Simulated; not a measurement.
Starting cell, ZrSe2 (CdI2 type):

```yaml
crystal:
  lattice:
    - [3.78852, 0.00000, 0.00000]
    - [-1.89426, 3.28095, 0.00000]
    - [0.00000, 0.00000, 6.18210]
  atoms:
    - { symbol: Zr, position: [0.00000, 0.00000, 0.00000] }
    - { symbol: Se, position: [0.33333, 0.66667, 0.25371] }
    - { symbol: Se, position: [0.66667, 0.33333, 0.74629] }
```

In this cell atom 2 (Se, nearest neighbour Zr at 2.692 Å; its periodic images, 3.8 Å or more away, move with it) is moved by s along Cartesian [110], unit vector (0.707, 0.707, 0.000); all other atoms and the cell stay fixed.

Level of theory: r2SCAN+rVV10 (plane waves to 500 eV, PAW, scalar-relativistic). k mesh 8×8×5 (Γ-centred), Fermi-Dirac smearing 0.05 eV. Energies are smeared free energies. ZrSe2 is run without spin polarisation. ZrSe2 was relaxed with its symmetry unable to fall. ΔE is measured from the undisplaced structure.

| s (Å) | ΔE (meV/cell) |
|---|---|
| -0.540 | 450 |
| -0.432 | 300 |
| -0.324 | 176 |
| -0.216 | 82 |
| -0.108 | 21 |
| 0.000 | 0 |
| 0.108 | 24 |
| 0.216 | 103 |
| 0.324 | 248 |
| 0.432 | 474 |
| 0.540 | 797 |

What force constant k = d²E/ds² at s = 0 does the table give?

3.9 eV/Å². It is the second difference of the nearest points, corrected with the next pair.

With k = 3.89 eV/Å² from the forces, is the well harmonic out to s = 0.540 Å?

½ks² = 567 meV/cell against the computed 797 meV/cell, so the well is stiffer than harmonic there.

(For displaced atoms, the force is minus the slope of the energy, and its curvature is a force constant, which sets phonon frequencies.)
